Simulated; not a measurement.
How far is this CaSiS₃ from the hull?

These are results of DFT PBE, scalar-relativistic, plane waves, PAW, not measurements. Settings: cutoff 420 eV, Γ-centred meshes spaced at most about 0.3 Å⁻¹, and about 0.25 Å⁻¹ or finer for metals (2π included), Gaussian smearing. No spin polarisation.

The zero of energy is the elements' standard structures at the same level; no fitted shifts are applied.

All energies are static (0 K, no zero-point motion). No dispersion correction is applied, so the spacing and binding between layers, chains or molecules are poorly described (SiS2 Ibam). The reference form of S is held partly by dispersion forces, which this level lacks.

The competitors are the elements and 9 reference phases of this chemical system (from databases or known types, among them Ca2Si, Ca2SiS4, Ca3Si4, Ca5Si3, CaS, CaSi, CaSi2, SiS2), relaxed at the same level; other known phases may be missing.

The candidate was reached from: perovskite family, tilts a0a0a0.

```cif
data_structure
_symmetry_space_group_name_H-M 'Pm-3m'
_symmetry_Int_Tables_number 221
_cell_length_a 4.6150
_cell_length_b 4.6150
_cell_length_c 4.6150
_cell_angle_alpha 90.000
_cell_angle_beta 90.000
_cell_angle_gamma 90.000
_cell_volume 98.29
loop_
_atom_site_label
_atom_site_type_symbol
_atom_site_symmetry_multiplicity
_atom_site_Wyckoff_symbol
_atom_site_fract_x
_atom_site_fract_y
_atom_site_fract_z
_atom_site_occupancy
Ca1 Ca 1 b 0.50000 0.50000 0.50000 1
Si1 Si 1 a 0.00000 0.00000 0.00000 1
S1 S 3 d 0.50000 0.00000 0.00000 1
```

**Question.** Into what would it decompose?

**Answer.** Its formation energy is -0.758 eV/atom. The lowest competing mixture at this composition is this:

```json
{"phase": "SiS2", "space group": "Ibam (No. 72)", "source": "Materials Project", "share of atoms": "0.3000", "ΔE_f (eV/atom)": "-0.683"}
{"phase": "Ca2SiS4", "space group": "Pnma (No. 62)", "source": "Materials Project", "share of atoms": "0.7000", "ΔE_f (eV/atom)": "-1.563"}
```

The mixture lies at -1.299 eV/atom, and the candidate lies 0.54 eV/atom above it. The candidate matches no cell in the subsets of the Crystallography Open Database and the Materials Project at hand. A phase this far over the hull is unlikely to be made. It has the cubic perovskite type.
